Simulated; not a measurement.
CeP:
```yaml
crystal:
  lattice:
    - [0.00000, 2.96357, 2.96357]
    - [2.96357, 0.00000, 2.96357]
    - [2.96357, 2.96357, 0.00000]
  atoms:
    - { symbol: Ce, position: [0.00000, 0.00000, 0.00000], spin: 1.0 }
    - { symbol: P, position: [0.50000, 0.50000, 0.50000], spin: 0.0 }
```

Relaxed with r²SCAN.

Problem. Which orbitals make up the states near the Fermi level in DFT-r²SCAN with PAW potentials?

Solution. Within 0.5 eV of the Fermi level: Ce 4f 77 %, Ce 5d 19 %. Projections are on Löwdin-orthogonalised atomic valence shells; empty p or d shells of many metals are not among them.

Problem. Tabulate the density of states.

Solution. States/eV per cell of 2 atoms, in 0.25 eV bins, energy from the Fermi level.

```csv
E (eV),total,Ce 4f,P 3p,Ce 5d
-7.85,0.00,0.00,0.00,0.00
-7.60,0.00,0.00,0.00,0.00
-7.35,0.00,0.00,0.00,0.00
-7.10,0.00,0.00,0.00,0.00
-6.85,0.00,0.00,0.00,0.00
-6.60,0.00,0.00,0.00,0.00
-6.35,0.00,0.00,0.00,0.00
-6.10,0.00,0.00,0.00,0.00
-5.85,0.00,0.00,0.00,0.00
-5.60,0.00,0.00,0.00,0.00
-5.35,0.00,0.00,0.00,0.00
-5.10,0.00,0.00,0.00,0.00
-4.85,0.00,0.00,0.00,0.00
-4.60,0.00,0.00,0.00,0.00
-4.35,0.00,0.00,0.00,0.00
-4.10,0.02,0.00,0.01,0.00
-3.85,0.29,0.00,0.15,0.08
-3.60,0.70,0.01,0.38,0.19
-3.35,1.45,0.02,0.82,0.38
-3.10,1.73,0.03,1.01,0.42
-2.85,1.48,0.03,0.90,0.34
-2.60,1.61,0.03,0.98,0.47
-2.35,3.62,0.07,2.22,1.22
-2.10,4.15,0.11,2.69,1.17
-1.85,4.35,0.16,2.85,1.13
-1.60,2.30,0.19,1.45,0.59
-1.35,1.64,0.22,1.07,0.31
-1.10,0.61,0.10,0.42,0.07
-0.85,0.05,0.01,0.04,0.00
-0.60,0.07,0.01,0.01,0.05
-0.35,0.68,0.46,0.03,0.19
-0.10,3.54,3.25,0.05,0.21
0.15,0.62,0.30,0.04,0.27
0.40,0.93,0.41,0.05,0.44
0.65,3.20,2.36,0.04,0.73
0.90,8.11,7.32,0.06,0.64
1.15,4.23,3.15,0.10,0.88
1.40,10.83,9.86,0.02,0.77
1.65,15.53,15.04,0.06,0.35
1.90,4.97,4.50,0.13,0.32
```

Space group Fm-3m (rock salt). The workflow started from an entry of the Crystallography Open Database (COD). Its standing as an ambient phase is unchecked. The cell was relaxed with r²SCAN under the symmetry of its start; its stability against distortions is not shown here. Spin order of the final state: ferromagnetic, chosen from 3 collinear starts compared on coarse meshes (ties went to the first, and starts can fall back to one state), not a proven ground state. Caveat: open 4f shells can settle in a state that is not the lowest. Other orbital occupations within this spin state were not tried. No Hubbard U is applied. Spin–orbit coupling is left out wherever it is not named.

Potentials: the later of the program's two PAW sets.
